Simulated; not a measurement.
**Screening candidate structures of In₃BiO₃**

The calculation used DFT PBE, scalar-relativistic, plane waves, PAW. The screen uses 420 eV, coarse Γ-centred meshes (up to 0.6 Å⁻¹ on the start cell), Gaussian smearing of 0.15 eV, tolerances of 0.08 eV/Å and 0.8 GPa and 16 steps at most, with the symmetry of each start kept. No spin polarisation. Energies are free energies per atom, good to about 0.1 eV/atom between metallic cells, end volumes are rough, and groups of ends are read at 0.1 Å.

The candidates are structure types from databases with the species swapped, cells proposed by chemical analogy and random cells on Wyckoff sites, with guessed sizes.

| # | made from | sites | V start (Å³/atom) |
| --- | --- | --- | --- |
| 1 | random sites (Immm) | In 4j, 2d; Bi 2a; O 4i, 2b | 23.4 |
| 2 | random sites (P4mm) | In 1a, 2c; Bi 1b; O 2c, 1a | 21.6 |
| 3 | NbZn3Ga3 cell (R-3m) | In 9e; Bi 3a; O 9d | 19.5 |
| 4 | Mg3BN3 cell (Pmmm) | In 1a, 2t; Bi 1c; O 1f, 2q | 16.0 |
| 5 | random sites (Pm-3m) | In 3c; Bi 1a; O 3d | 19.3 |
| 6 | random sites (P-62m) | In 3g; Bi 1a; O 2c, 1b | 22.6 |
| 7 | proposed by analogy (P3m1) | In 1c, 1a, 1b; Bi 1a; O 1b, 1c, 1a | 18.3 |
| 8 | random sites (P6/mmm) | In 3g; Bi 1a; O 3f | 18.4 |
| 9 | random sites (P4mm) | In 2c, 1b; Bi 1b; O 2c, 1a | 21.9 |
| 10 | proposed by analogy (R3c) | In 18b; Bi 6a; O 18b | 18.3 |
| 11 | random sites (P4/mmm) | In 2e, 1a; Bi 1c; O 2f, 1d | 21.4 |
| 12 | La3GaBr3 cell (Pm-3m) | In 3c; Bi 1b; O 3d | 20.8 |
| 13 | random sites (P-3m1) | In 3f; Bi 1b; O 2d, 1a | 20.2 |
| 14 | random sites (R-3m) | In 9d; Bi 3a; O 3b, 6c | 23.4 |
| 15 | proposed by analogy (Pm-3m) | In 3c; Bi 1a; O 3d | 18.3 |
| 16 | random sites (P-6m2) | In 2i, 1e; Bi 1b; O 3k | 19.8 |
| 17 | random sites (P6/mmm) | In 3f; Bi 1a; O 2c, 1b | 23.3 |
| 18 | random sites (P-62m) | In 3f; Bi 1b; O 3f | 18.5 |
| 19 | random sites (Immm) | In 4i, 2b; Bi 2a; O 4h, 2d | 18.6 |
| 20 | random sites (R-3m) | In 9e; Bi 3b; O 6c, 3a | 22.4 |
| 21 | random sites (I-4m2) | In 4e, 2b; Bi 2c; O 4f, 2a | 22.4 |
| 22 | Ce3GaBr3 cell (Pm-3m) | In 3d; Bi 1b; O 3c | 20.3 |
| 23 | Ca3BN3 cell (P4/mmm) | In 2h, 1a; Bi 1b; O 2g, 1c | 18.0 |
| 24 | random sites (P6/mmm) | In 2e, 1b; Bi 1a; O 3g | 21.2 |
| 25 | random sites (P6/mmm) | In 3f; Bi 1b; O 3g | 19.7 |
| 26 | random sites (Cmmm) | In 4f, 2d; Bi 2a; O 4i, 2c | 19.9 |
| 27 | random sites (P6/mmm) | In 3f; Bi 1a; O 3g | 22.9 |
| 28 | random sites (P-3m1) | In 2d, 1a; Bi 1b; O 3f | 18.4 |
| 29 | random sites (P6/mmm) | In 3f; Bi 1b; O 1a, 2d | 21.5 |
| 30 | random sites (P-6) | In 2i, 1f; Bi 1b; O 3j | 22.3 |
| 31 | Ca3AsCl3 cell (Pm-3m) | In 3d; Bi 1a; O 3c | 20.1 |
| 32 | proposed by analogy (R3m) | In 9b; Bi 3a; O 9b | 18.3 |

Question: Rank the ends, and say which starts fall together.

Answer: The lowest end, though stopped early, has space group R3m (No. 160) and 19.8 Å³/atom; only candidate 32 reaches it. The lowest start before relaxing, candidate 15, ends 0.36 eV/atom higher, so unrelaxed energies would have misled. 2 other ends lie within 0.1 eV/atom of it, so the top isn't resolved yet.

```csv
#,E start (eV/atom),E end (eV/atom),end group,V end (Å³/atom),finished,same end as
32,0.37,0.00,R3m,19.8,stopped early,-
4,2.70,0.06,P4/mmm,17.1,stopped early,-
7,0.86,0.07,P3m1,19.6,stopped early,-
23,3.62,0.08,P4/mmm,16.8,stopped early,4
2,1.40,0.20,P4mm,20.6,stopped early,-
10,0.54,0.24,R3c,22.0,yes,-
18,3.65,0.35,P-62m,21.0,yes,-
15,0.36,0.36,Pm-3m,18.3,yes,-
22,0.40,0.36,Pm-3m,18.4,yes,15
5,0.37,0.36,Pm-3m,18.5,yes,15
3,1.67,0.37,R-3m,18.2,yes,-
11,0.47,0.37,P4/mmm,18.6,yes,15
9,1.99,0.41,P4mm,21.8,stopped early,-
28,1.53,0.54,P-3m1,22.7,yes,-
27,3.45,0.60,P6/mmm,21.8,stopped early,-
21,1.44,0.70,I-4m2,22.8,stopped early,-
17,3.36,0.74,P6/mmm,30.3,yes,-
1,2.03,0.75,Immm,22.3,yes,-
16,2.54,0.75,P-6m2,30.2,yes,-
25,1.76,0.78,P6/mmm,19.4,stopped early,-
8,1.02,0.78,P6/mmm,20.5,yes,25
6,1.24,0.79,P6/mmm,19.4,yes,-
19,2.83,0.80,Immm,27.1,yes,-
29,2.29,0.80,P6/mmm,19.1,stopped early,6
14,1.59,0.83,R-3m,24.3,yes,-
20,2.11,0.90,R-3m,30.2,yes,-
13,4.91,1.00,P-3m1,17.5,stopped early,-
30,1.36,1.03,P-6m2,28.0,yes,-
12,1.12,1.10,Pm-3m,22.4,yes,-
31,1.19,1.17,Pm-3m,21.8,yes,12
26,1.78,1.21,Cmmm,24.1,yes,-
24,4.39,1.45,P6/mmm,29.1,stopped early,-
```

Energies count from the lowest end; groups are read at 0.1 Å. Cells stopped early, at the step cap or the time limit, are upper bounds. Ends are matched loosely, so a merged end can be a slightly distorted copy, and ends listed apart can be strained forms of one structure.

Spin–orbit coupling, which can matter for Bi, is left out. The runs shown took about 13 CPU minutes on Intel(R) Xeon(R) 6975P-C (Granite Rapids), a shared host. Some candidate types were left out of the draw beforehand, so a known form may be missing.
